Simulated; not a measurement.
Here is the system:

AlPd:
```
AlPd
1.0
    3.07563     0.00000     0.00000
    0.00000     3.07563     0.00000
    0.00000     0.00000     3.07563
Pd Al
1 1
Direct
  0.00000   0.00000   0.00000
  0.50000   0.50000   0.50000
```

This is the PBE-relaxed structure.

**Question.** All from PBE in a plane-wave PAW code, unless another level is named. Give the formation energy from the elements (no fitted shifts).

**Answer.** -0.86 eV/atom.

**Question.** What about the density of states at the Fermi level?

**Answer.** 0.33 states/eV per atom (mean over ±0.08 eV).

Space group Pm-3m (CsCl type). The start of the workflow was typed in or built on a structure type; the Crystallography Open Database copy checked does not list it. Its standing as an ambient phase is unchecked. Symmetry was held in the PBE relaxation; whether a distortion lowers the energy is not shown. The run is not spin-polarised. The references are the lowest solids computed at this level, not always the standard phases. Spin–orbit coupling is left out wherever it is not named.

Potentials: the earlier of the program's two PAW sets.
